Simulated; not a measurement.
Input file for the program:

Input:
```yaml
crystal:
  lattice:
    - [3.5326865759, 0.0, 0.0]
    - [-1.766343288, 3.0593963184, 0.0]
    - [0.0, 0.0, 37.0]
  periodic: [true, true, false]
  atoms:
    - { symbol: F, position: [0.3333333333, 0.6666666667, 0.4302324883] }
    - { symbol: Y, position: [0.6666666667, 0.3333333333, 0.4640346921] }
    - { symbol: N, position: [0.0, 0.0, 0.5] }
    - { symbol: Y, position: [0.3333333333, 0.6666666667, 0.5359653079] }
    - { symbol: F, position: [0.6666666667, 0.3333333333, 0.5697675117] }
kpoints:
  mp_grid: { grid: [24, 24, 1] }
basis: { xc_grid: 2 }
hamiltonian:
  xc: pbe
  pseudopotentials: { kind: paw }
scf:
  occupations: { method: gaussian, width: 0.05 }
relax:
  f_tol: 0.005
  max_steps: 150
output:
  eigenvalues: true
  stress: true
  write_potential: true
  volumetric_format: []
```

Output (shortened):

```
WARN output.stress: scf.convergence.dr2_threshold = 2.5e-8 eV (the default of a walk held to its f_tol) is looser than the 5e-10 eV advised for a printed …
Pseudopotential: F, paw, valence charge 7
Pseudopotential: Y, paw, valence charge 11
Pseudopotential: N, paw, valence charge 5
Functional definition: PBE
Crystal: 5 atoms, lattice volume = 399.892 Å³
Basis set: ecut = 420 eV, 7737 PW (Γ), exchange–correlation on 48×48×500 points (8 copies of the dense FFT grid, shifted against one another)
Bands: 26, of which v1, the nominal top of the filled ones, is band 21 counted from 1 (20 counted from 0)
Symmetry: 12 space group operations
Space group: P-3m1 (ITA 164), of the structure as read, at distance tolerance 7.4e-5 Å
k-points: 61 of 576
SCF iter   1: F=—  HF=-9706.487241 eV  |F-HF|=—  |Δ(HF+E_count)|=         —  Δρ=1.87e-3  dr2=1.56e-2  ethr=1.77e-3  ⟨swp⟩=11.0  Hψ=10843  notcnv=0
preconditioner: auto → LDOS
SCF iter   2: F=—  HF=-9706.492311 eV  |F-HF|=—  |Δ(HF+E_count)|=   5.07e-3  Δρ=2.56e-3  dr2=2.48e-2  ethr=3.81e-5  ⟨swp⟩=3.6  Hψ=4513  notcnv=0  defer=72
SCF iter   3: F=—  HF=-9706.488090 eV  |F-HF|=—  |Δ(HF+E_count)|=   4.22e-3  Δρ=1.08e-3  dr2=5.36e-3  ethr=3.81e-5  ⟨swp⟩=2.2  Hψ=2546  notcnv=0  defer=72
SCF iter   4: F=—  HF=-9706.487228 eV  |F-HF|=—  |Δ(HF+E_count)|=   8.63e-4  Δρ=3.53e-4  dr2=3.23e-4  ethr=1.31e-5  ⟨swp⟩=3.0  Hψ=2874  notcnv=0  defer=72
SCF iter   5: F=—  HF=-9706.486979 eV  |F-HF|=—  |Δ(HF+E_count)|=   2.49e-4  Δρ=6.05e-5  dr2=1.50e-5  ethr=7.88e-7  ⟨swp⟩=3.0  Hψ=2969  notcnv=0  defer=72
SCF iter   6: F=—  HF=-9706.486989 eV  |F-HF|=—  |Δ(HF+E_count)|=   9.60e-6  Δρ=2.38e-5  dr2=1.91e-6  ethr=3.67e-8  ⟨swp⟩=3.3  Hψ=3392  notcnv=0  defer=72
SCF iter   7: F=-9706.486990 eV  HF=-9706.486990 eV  |F-HF|=2.07e-7  |Δ(HF+E_count)|=   1.54e-6  Δρ=5.40e-6  dr2=6.51e-8  ethr=1.52e-9  ⟨swp⟩=26.1  Hψ=19212  notcnv=0
SCF 1 converged in 7 iterations: F = -9706.486990 eV  dr2 = 6.51e-8
relax step   1: F+E_penalty+E_count = -9706.48699033 eV  Δ(F+E_penalty+E_count) = +0.000e0 eV  max|allowed force component| = 2.100e-1 eV/Å  Δτ_max = 0.0000 Å  (7 SCF iters, dr2 threshold 6.25e-7 eV, accepted)
Crystal: 5 atoms, lattice volume = 399.892 Å³
iter 1 solved again at ethr=2.34e-4 eV; its pass at ethr=3.10e-3 eV (dr2=9.59e-2 eV) is discarded
SCF iter   1: F=—  HF=-9706.468217 eV  |F-HF|=—  |Δ(HF+E_count)|=         —  Δρ=4.48e-3  dr2=9.69e-2  ethr=2.34e-4  ⟨swp⟩=2.8  Hψ=7211  notcnv=0  defer=70
preconditioner: auto → LDOS
SCF iter   2: F=—  HF=-9706.467186 eV  |F-HF|=—  |Δ(HF+E_count)|=   1.03e-3  Δρ=5.03e-3  dr2=1.16e-1  ethr=2.34e-4  ⟨swp⟩=5.3  Hψ=4498  notcnv=0  defer=73
SCF iter   3: F=—  HF=-9706.442948 eV  |F-HF|=—  |Δ(HF+E_count)|=   2.42e-2  Δρ=1.64e-3  dr2=1.26e-2  ethr=2.34e-4  ⟨swp⟩=4.0  Hψ=3413  notcnv=0  defer=74
SCF iter   4: F=—  HF=-9706.440501 eV  |F-HF|=—  |Δ(HF+E_count)|=   2.45e-3  Δρ=2.97e-4  dr2=2.82e-4  ethr=3.07e-5  ⟨swp⟩=2.8  Hψ=2635  notcnv=0  defer=71
SCF iter   5: F=—  HF=-9706.440472 eV  |F-HF|=—  |Δ(HF+E_count)|=   2.92e-5  Δρ=8.99e-5  dr2=2.71e-5  ethr=6.87e-7  ⟨swp⟩=3.2  Hψ=3273  notcnv=0  defer=71
iter 6 did not close the SCF: its close was put off until two iterations running show no level that it waits for move by more than its bar …
SCF iter   6: F=-9706.440499 eV  HF=-9706.440493 eV  |F-HF|=5.23e-6  |Δ(HF+E_count)|=   2.15e-5  Δρ=2.37e-5  dr2=1.44e-6  ethr=6.72e-9  ⟨swp⟩=28.5  Hψ=22505  notcnv=0
iter 7 did not close the SCF: its close was put off until two iterations running show no level that it waits for move by more than its bar …
SCF iter   7: F=-9706.440499 eV  HF=-9706.440499 eV  |F-HF|=5.94e-9  |Δ(HF+E_count)|=   5.40e-6  Δρ=8.44e-6  dr2=3.42e-7  ethr=3.52e-9  ⟨swp⟩=17.1  Hψ=17056  notcnv=0
SCF iter   8: F=-9706.440499 eV  HF=-9706.440499 eV  |F-HF|=2.25e-7  |Δ(HF+E_count)|=   8.72e-8  Δρ=2.52e-6  dr2=1.83e-8  ethr=8.35e-10  ⟨swp⟩=12.6  Hψ=15425  notcnv=0
SCF 2 converged in 8 iterations: F = -9706.440499 eV  dr2 = 1.83e-8
relax step   2: F+E_penalty+E_count = -9706.44049895 eV  Δ(F+E_penalty+E_count) = +4.649e-2 eV  max|allowed force component| = 7.768e-1 eV/Å  Δτ_max = 0.1201 Å  (8 SCF iters, dr2 threshold 2.76e-6 eV, rejected (line search))
Crystal: 5 atoms, lattice volume = 399.892 Å³
SCF iter   1: F=—  HF=-9706.509471 eV  |F-HF|=—  |Δ(HF+E_count)|=         —  Δρ=3.17e-3  dr2=4.67e-2  ethr=1.11e-3  ⟨swp⟩=4.7  Hψ=4263  notcnv=0  defer=71
preconditioner: auto → LDOS
SCF iter   2: F=—  HF=-9706.510565 eV  |F-HF|=—  |Δ(HF+E_count)|=   1.09e-3  Δρ=3.80e-3  dr2=6.95e-2  ethr=1.14e-4  ⟨swp⟩=4.4  Hψ=4314  notcnv=0  defer=72
SCF iter   3: F=—  HF=-9706.497481 eV  |F-HF|=—  |Δ(HF+E_count)|=   1.31e-2  Δρ=1.14e-3  dr2=6.05e-3  ethr=1.14e-4  ⟨swp⟩=3.3  Hψ=2612  notcnv=0  defer=72
SCF iter   4: F=—  HF=-9706.496371 eV  |F-HF|=—  |Δ(HF+E_count)|=   1.11e-3  Δρ=1.91e-4  dr2=1.25e-4  ethr=1.48e-5  ⟨swp⟩=3.0  Hψ=2923  notcnv=0  defer=71
SCF iter   5: F=—  HF=-9706.496436 eV  |F-HF|=—  |Δ(HF+E_count)|=   6.51e-5  Δρ=6.46e-5  dr2=1.18e-5  ethr=3.04e-7  ⟨swp⟩=3.5  Hψ=3368  notcnv=0  defer=71
SCF iter   6: F=—  HF=-9706.496442 eV  |F-HF|=—  |Δ(HF+E_count)|=   5.85e-6  Δρ=1.60e-5  dr2=7.02e-7  ethr=2.87e-8  ⟨swp⟩=2.7  Hψ=2921  notcnv=0  defer=71
SCF iter   7: F=-9706.496444 eV  HF=-9706.496443 eV  |F-HF|=2.00e-7  |Δ(HF+E_count)|=   1.07e-6  Δρ=5.34e-6  dr2=9.73e-8  ethr=2.44e-10  ⟨swp⟩=27.0  Hψ=19393  notcnv=0
SCF 3 converged in 7 iterations: F = -9706.496444 eV  dr2 = 9.73e-8
relax step   3: F+E_penalty+E_count = -9706.49644360 eV  Δ(F+E_penalty+E_count) = -9.453e-3 eV  max|allowed force component| = 5.441e-3 eV/Å  Δτ_max = 0.0423 Å  (7 SCF iters, dr2 threshold 1.00e-7 eV, accepted)
Crystal: 5 atoms, lattice volume = 399.892 Å³
SCF iter   1: F=—  HF=-9706.496412 eV  |F-HF|=—  |Δ(HF+E_count)|=         —  Δρ=1.24e-5  dr2=1.03e-6  ethr=1.12e-8  ⟨swp⟩=2.0  Hψ=3159  notcnv=0
preconditioner: auto → LDOS
SCF iter   2: F=—  HF=-9706.496445 eV  |F-HF|=—  |Δ(HF+E_count)|=   3.27e-5  Δρ=1.17e-5  dr2=4.82e-7  ethr=2.51e-9  ⟨swp⟩=3.6  Hψ=3962  notcnv=0
SCF iter   3: F=—  HF=-9706.496445 eV  |F-HF|=—  |Δ(HF+E_count)|=   1.51e-9  Δρ=6.27e-6  dr2=1.48e-7  ethr=1.18e-9  ⟨swp⟩=2.5  Hψ=2744  notcnv=0
SCF iter   4: F=-9706.496445 eV  HF=-9706.496445 eV  |F-HF|=6.66e-8  |Δ(HF+E_count)|=   9.78e-8  Δρ=1.32e-6  dr2=4.71e-9  ethr=6.10e-11  ⟨swp⟩=14.6  Hψ=16069  notcnv=0
SCF 4 converged in 4 iterations: F = -9706.496445 eV  dr2 = 4.71e-9
relax step   4: F+E_penalty+E_count = -9706.49644529 eV  Δ(F+E_penalty+E_count) = -1.691e-6 eV  max|allowed force component| = 4.147e-4 eV/Å  Δτ_max = 0.0003 Å  (4 SCF iters, accepted)
WARN: The output density's exchange-correlation potential varies sharply where the density is thin …
the relaxation is at rest under the 12 symmetry operations that the run kept from its start: a minimum is not shown …
SCF converged after 4 iterations
Stability not checked: this state was not tested for a lower state beside it, because too few of the mixer's solves of this state at the end of the SCF gave a …
Free energy (F): -9706.496445 eV
Harris-Foulkes:  -9706.496445 eV  (|F-HF|=6.66e-8)
Internal energy: -9706.494977 eV  (E = F + TS)
E sigma→0 (E₀):  -9706.495711 eV
Entropy (-TS):   -0.001468 eV (-0.294 meV/atom)
Fermi energy:    -2.925332 eV
--- Per-component energies (eV) ---
  E_band       = -817.758468
  E_kinetic    = 1156.222725
  E_local      = -102949.577777  (includes V_loc(G=0)·N_el)
  E_nonlocal   = 291.159900
  E_hartree    = 50812.289672
  E_xc         = -569.690131
  E_vxc        = -683.495378  (∫ρ·V_xc dr)
  E_paw        = -6178.231120  (= ΣΔE_a)
  E_vpaw       = -256.647992  (= ΣTr[D̂ρ^β])
  E_aug_tail   = 0.004234  (compensation charges beyond the density's cutoff)
  E_ewald      = 47731.327520
  E_smearing   = -0.001468  (= −TS)
  E_closure    =  0.000000  (closes the sum)
  Σ components = -9706.496445   (vs F -9706.496445, Δ=0.00e0)
  [band-id]    e_kinetic+e_local+e_nonlocal+2·e_hartree+e_vxc+e_vpaw+e_augmentation_tail = -817.754944   (vs E_band -817.758468, Δ=3.52e-3)
--- Forces (eV/Å), atoms counted from 1 ---
  atom   1  F      0.00000000     0.00000000     0.00018907
  atom   2  Y      0.00000000     0.00000000    -0.00041474
  atom   3  N      0.00000000     0.00000000     0.00000000
  atom   4  Y      0.00000000     0.00000000     0.00041474
  atom   5  F      0.00000000     0.00000000    -0.00018907
  max |Σ_I F_I| component: 4.63e-18 eV/Å
--- 2D stress c σ (N/m, compression-positive) ---
       -3.356647       0.000000       0.000000
        0.000000      -3.356647       0.000000
        0.000000       0.000000       0.000000
  P = ½ c Tr σ = -3.3566 N/m
--- Band table (eV; the first three rows and the last of 61) ---
  k-point 0: bands = ["-46.2837", "-46.1976", "-28.9193", "-28.8796", "-26.3860", "-26.0683", "-26.0683", "-25.9966", "-25.9966", "-25.7385", "-17.1754", "-10.5784", "-10.3353", "-10.3353", "-10.2493", "-10.2493", "-10.2403", "-7.3700", "-6.5882", "-6.5882", …
  k-point 1: bands = ["-46.2823", "-46.1968", "-28.9191", "-28.8819", "-26.4085", "-26.0744", "-26.0723", "-25.9975", "-25.9795", "-25.7410", "-17.1725", "-10.5653", "-10.3531", "-10.3322", "-10.2608", "-10.2482", "-10.2193", "-7.3544", "-6.6223", "-6.5922", …
  k-point 2: bands = ["-46.2780", "-46.1946", "-28.9190", "-28.8888", "-26.4638", "-26.0903", "-26.0838", "-26.0006", "-25.9406", "-25.7493", "-17.1640", "-10.5286", "-10.3797", "-10.3233", "-10.2927", "-10.2449", "-10.1839", "-7.3109", "-6.7148", "-6.6031", …
  k-point 60: bands = ["-46.1662", "-46.1662", "-29.0224", "-29.0224", "-26.6815", "-26.3485", "-26.3480", "-26.3480", "-25.8378", "-25.8378", "-16.9792", "-10.5094", "-10.5002", "-10.2963", "-10.2963", "-10.0060", "-10.0060", "-7.2577", "-7.2577", "-6.8087", …
  ° read free of the cell's end (the report's vacuum.weakly_bound_levels)
--- Relaxed structure (4 steps of the walk, 3 accepted, 0 SCFs on fresh bases) ---
  F+E_penalty+E_count = -9706.49644529 eV   max|allowed force component| = 4.147e-4 eV/Å
  cell:  # Å, volume = 399.8919 Å³
    - [3.53268657593599, 2.8867430091335496e-11, 0.0]
    - [-1.7663432879929952, 3.059396318354398, 0.0]
    - [0.0, 0.0, 37.0]
  atoms:
    - { symbol: F, position: [0.3333333333333333, 0.6666666666666665, 0.4313825830545587] }
    - { symbol: Y, position: [0.6666666666666665, 0.3333333333333333, 0.46441250038418097] }
    - { symbol: N, position: [0.0, 0.0, 0.49999999999999994] }
    - { symbol: Y, position: [0.3333333333333333, 0.6666666666666665, 0.5355874996158189] }
    - { symbol: F, position: [0.6666666666666665, 0.3333333333333333, 0.5686174169454412] }
```

Cost: around 2.9 core-minutes (rough) on shared cores.

This run is a variant of the relaxed cell: strain +2 % along x, +2 % along y, atoms relaxed.

The layer was typed in or built on a layer type; whether it exists free-standing was not checked. The strained cell keeps its size and symmetry.

Potentials: the later of the program's two PAW sets.

The program is a plane-wave DFT code.
